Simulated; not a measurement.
Input file for the program:

Input:
```yaml
crystal:
  lattice:
    - [3.2478149798, 0.0, 0.0]
    - [-1.6239074899, 2.8126902793, 0.0]
    - [0.0, 0.0, 10.4181294357]
  atoms:
    - { symbol: Nd, position: [0.0, 0.0, 0.0], spin: 3.57 }
    - { symbol: Nd, position: [0.0, 0.0, 0.5], spin: 3.57 }
    - { symbol: Nd, position: [0.3333333333, 0.6666666667, 0.25], spin: 3.56 }
    - { symbol: Nd, position: [0.6666666667, 0.3333333333, 0.75], spin: 3.56 }
kpoints:
  mp_grid: { grid: [14, 14, 4] }
basis: { xc_grid: 2 }
hamiltonian:
  xc: lda
  pseudopotentials: { kind: paw }
magnetization: { spin_polarized: true }
scf:
  occupations: { method: gaussian, width: 0.1 }
relax:
  f_tol: 0.002
  max_steps: 60
  cell: { stress_tol: 0.008 }
output: { eigenvalues: true, populations: true }
```

Output (shortened):

```
Nd: projections on atomic orbitals take those of the free atom [Kr 4d10] 4f4 5s2 5p6 5d0 6s2, of charge +0.00 (hamiltonian.pseudopotentials.projection_atoms) …
Pseudopotential: Nd, paw, valence charge 14
Functional definition: SPW92
Crystal: 4 atoms, lattice volume = 95.171 Å³
Basis set: ecut = 420 eV, 1907 PW (Γ), exchange–correlation on 48×48×144 points (8 copies of the dense FFT grid, shifted against one another)
Bands: 59, of which v1, the nominal top of the filled ones, is band 28 counted from 1 (27 counted from 0)
Symmetry: 24 space group operations
Space group: P63/mmc (ITA 194), of the structure as read, at distance tolerance 4.6e-5 Å
k-points: 72 of 784
Starting moments: Σ|m| = 14.26 μB on 4 of 4 sites
Mixer restart at iter 1: flushing history
spin=Collinear: Kerker preconditioning applied to the charge; magnetization (m = ρ↑ − ρ↓) channel mixes plain (no charge-response kernel on spin).
SCF 1 converged in 14 iterations: F = -28575.203187 eV  dr2 = 9.10e-9
relax step   1: F+E_penalty+E_count = -28575.20318738 eV  Δ(F+E_penalty+E_count) = +0.000e0 eV  max|allowed force component| = 3.701e-17 eV/Å  Δτ_max = 0.0000 Å  P = -0.017 GPa  Ω = 95.171 Å³  (14 SCF iters, dr2 threshold 1.00e-7 eV, accepted)
Crystal: 4 atoms, lattice volume = 95.130 Å³
Starting moments: Σ|m| = 14.26 μB on 4 of 4 sites; this step starts from the density that it was given
spin=Collinear: Kerker preconditioning applied to the charge; magnetization (m = ρ↑ − ρ↓) channel mixes plain (no charge-response kernel on spin).
SCF 2 converged in 10 iterations: F = -28575.203211 eV  dr2 = 3.57e-10
relax step   2: F+E_penalty+E_count = -28575.20321091 eV  Δ(F+E_penalty+E_count) = -2.353e-5 eV  max|allowed force component| = 5.551e-17 eV/Å  Δτ_max = 0.0000 Å  P = -0.006 GPa  Ω = 95.130 Å³  energy of the carried Pulay correction = +1.922e-5 eV  (10 SCF …
Crystal: 4 atoms, lattice volume = 95.107 Å³
spin=Collinear: Kerker preconditioning applied to the charge; magnetization (m = ρ↑ − ρ↓) channel mixes plain (no charge-response kernel on spin).
SCF 3 converged in 11 iterations: F = -28575.203223 eV  dr2 = 2.28e-11
relax step   3: F+E_penalty+E_count = -28575.20322334 eV  Δ(F+E_penalty+E_count) = -1.243e-5 eV  max|allowed force component| = 6.245e-17 eV/Å  Δτ_max = 0.0000 Å  P = +0.001 GPa  Ω = 95.107 Å³  energy of the carried Pulay correction = +3.053e-5 eV  (11 SCF …
Crystal: 4 atoms, lattice volume = 95.107 Å³
spin=Collinear: Kerker preconditioning applied to the charge; magnetization (m = ρ↑ − ρ↓) channel mixes plain (no charge-response kernel on spin).
SCF 4 converged in 11 iterations: F = -28575.203196 eV  dr2 = 1.01e-13
relax step   4: F+E_penalty+E_count = -28575.20319592 eV  Δ(F+E_penalty+E_count) = +2.742e-5 eV  max|allowed force component| = 3.701e-17 eV/Å  Δτ_max = 0.0000 Å  P = +0.001 GPa  Ω = 95.107 Å³  stress off target by 2.60e-3 GPa  SCF on the basis re-selected at …
the relaxation's final electronic state is not compared with the one that a single-point calculation of its input finds at the relaxed geometry …
SCF converged after 11 iterations
Stability not checked: this state was not tested for a lower state beside it, because too few of the mixer's solves of this state at the end of the SCF gave a …
Magnetization: 14.2828 μB (35.1414 up, 20.8586 down)
Absolute magnetization: 14.2828 μB (∫|ρ↑−ρ↓|)
Spin contamination: 0.0969 ħ² per cell (⟨S²⟩ above its minimum at these occupations)
Per-site moments (μB) at R_I (Å): [(3.3613193398707044, 1.3237664404306273), (3.361319339870703, 1.3237664404306273), (3.3534794042287106, 1.3237664404306273), (3.35347940422871, 1.3237664404306273)]
Free energy (F): -28575.203196 eV
Harris-Foulkes:  -28575.203196 eV  (|F-HF|=1.09e-11)
Internal energy: -28575.067351 eV  (E = F + TS)
E sigma→0 (E₀):  -28575.135274 eV
Entropy (-TS):   -0.135845 eV (-33.961 meV/atom)
Fermi energy:    17.591035 eV
--- Per-component energies (eV) ---
  E_band       = 252.068168
  E_kinetic    = 1471.825325
  E_local      = -2110.222227  (includes V_loc(G=0)·N_el)
  E_nonlocal   = 211.417560
  E_hartree    = 893.308001
  E_xc         = -901.575761
  E_vxc        = -982.618998  (∫ρ·V_xc dr)
  E_paw        = -22473.331901  (= ΣΔE_a)
  E_vpaw       = -124.949493  (= ΣTr[D̂ρ^β])
  E_aug_tail   = 0.000000  (compensation charges beyond the density's cutoff)
  E_ewald      = -5669.333986
  E_core_change = 2.845638  (= ΣΔE_core)
  E_smearing   = -0.135845  (= −TS)
  E_closure    = 0.000000  (closes the sum)
  Σ components = -28575.203196   (vs F -28575.203196, Δ=0.00e0)
--- Forces (eV/Å), atoms counted from 1 ---
  atom   1  Nd     0.00000000     0.00000000     0.00000000
  atom   2  Nd     0.00000000     0.00000000     0.00000000
  atom   3  Nd     0.00000000     0.00000000     0.00000000
  atom   4  Nd     0.00000000     0.00000000     0.00000000
  max |Σ_I F_I| component: 4.63e-18 eV/Å
--- Stress (GPa, compression-positive) ---
       -0.000137       0.000000       0.000000
        0.000000      -0.000137       0.000000
        0.000000       0.000000       0.002596
  P = ⅓ Tr σ = 0.0008 GPa (0.008 kbar)
--- Band table (eV; the first three rows and the last of 144) ---
  k-point 0 ↑: bands = ["-19.9167", "-19.6434", "-19.6304", "-19.3352", "-2.5150", "-1.0914", "-1.0725", "0.1525", "0.1525", "0.3524", "0.3524", "0.3655", "0.3655", "0.5755", "0.5755", "0.6550", "14.1061", "15.1048", "15.5637", "15.6164", "16.9415", …
  k-point 1 ↑: bands = ["-19.8961", "-19.7465", "-19.5241", "-19.3590", "-2.4128", "-1.6558", "-0.4658", "0.1679", "0.1679", "0.2786", "0.2786", "0.4408", "0.4408", "0.5059", "0.5586", "0.5586", "14.3047", "15.1557", "15.3776", "15.4791", "16.9481", …
  k-point 2 ↑: bands = ["-19.8368", "-19.8368", "-19.4260", "-19.4260", "-2.1162", "-2.1162", "0.0996", "0.0996", "0.2119", "0.2119", "0.2119", "0.2119", "0.5110", "0.5110", "0.5110", "0.5110", "14.8187", "14.8187", "15.2956", "15.2956", "16.9177", "16.9177", …
  k-point 71 ↓: bands = ["-17.7924", "-17.7924", "-17.7534", "-17.7534", "-0.7985", "-0.7985", "-0.6085", "-0.6085", "-0.1706", "-0.1706", "0.0687", "0.0687", "0.9402", "0.9402", "1.1178", "1.1178", "16.1801", "16.1801", "17.6790", "17.6790", "18.0733", …
--- Relaxed structure (3 steps of the walk, 3 accepted, 1 SCFs on fresh bases) ---
  F+E_penalty+E_count = -28575.20319592 eV   max|allowed force component| = 3.701e-17 eV/Å   (the final SCF, on the basis selected at the relaxed cell)
  cell:  # Å, volume = 95.1067 Å³
    - [3.2465318072064324, 0.0, 0.0]
    - [-1.6232659036032162, 2.811579019234974, 0.0]
    - [0.0, 0.0, 10.419364540892067]
  atoms:
    - { symbol: Nd, position: [0.0, 0.0, 0.0] }
    - { symbol: Nd, position: [0.0, 0.0, 0.5] }
    - { symbol: Nd, position: [0.33333333333333326, 0.6666666666666665, 0.25] }
    - { symbol: Nd, position: [0.6666666666666666, 0.33333333333333326, 0.75] }
--- Löwdin populations: 4 sites ---
  site symbol       q [e]    m [muB]
     0     Nd     13.9807     3.5764
     1     Nd     13.9807     3.5764
     2     Nd     13.9923     3.5521
     3     Nd     13.9923     3.5521
  spilling = 0.000965 (of n_electrons = 56.000000)
```

Cost: about 8 core-minutes (a rough figure) on shared cores.

Space group P6_3/mmc (dhcp (α-La type)). Symmetry was held in the LDA relaxation. The runs shown start from the moments given; the last run of the workflow is ferromagnetic, the only order run, not a proven ground state. The 4f shell is in the valence, and the state reached may lie above the lowest one. No Hubbard U is applied, so LDA lets the 4f electrons take part in the bonding, and the relaxed cell is far smaller than that of real neodymium, whose 4f electrons are localized. Scalar-relativistic: spin–orbit coupling is off unless named, which matters more the heavier the elements.

Potentials: the later of the program's two PAW sets.

The program is a plane-wave DFT code.
